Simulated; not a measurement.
NbN:
```yaml
crystal:
  lattice:
    - [2.93500, 0.00000, 0.00000]
    - [-1.46750, 2.54178, 0.00000]
    - [0.00000, 0.00000, 2.85656]
  atoms:
    - { symbol: Nb, position: [0.66667, 0.33333, 0.50000] }
    - { symbol: N, position: [0.33333, 0.66667, 0.00000] }
```

Relaxed with PBEsol. Special points in fractions of this cell's reciprocal vectors: Γ (0.000, 0.000, 0.000); M (0.500, 0.000, 0.000); K (0.333, 0.333, 0.000); A (0.000, 0.000, 0.500); L (0.500, 0.000, 0.500); H (0.333, 0.333, 0.500).

**Question.** List the band energies nearest the Fermi level at these points for DFT-PBEsol with PAW potentials.

**Answer.** In eV from the Fermi level; about four levels below and three above (degenerate sets whole), none deeper than 8.9 eV; … stands for higher levels left out; points with the same levels are listed once.

| k | below | above |
|---|---|---|
| Γ | -4.33 -4.33 -3.92 -2.37 | 3.28 3.28 … |
| M | -7.34 -4.82 -3.30 -2.76 | 2.47 3.60 4.40 |
| K | -6.55 -5.15 -4.80 | 0.07 0.84 1.35 |
| A | -3.54 -3.54 -0.28 -0.28 | 2.40 … |
| L | -6.73 -5.65 -5.43 | 0.20 4.04 4.39 |
| H | -7.91 -6.01 -3.21 -0.22 | 3.89 4.43 6.07 |

Space group P-6m2. The first step of the workflow began from a Materials Project structure, measured or hypothetical; the Crystallography Open Database files this formula in space group No. 187, but the cells were not matched. It is not the phase usual at ambient conditions (space group No. 225). The PBEsol relaxation kept the symmetry of its start; its stability against distortions is not shown here. No spin polarisation was allowed. Spin–orbit coupling is left out wherever it is not named.

Potentials: the later of the program's two PAW sets.
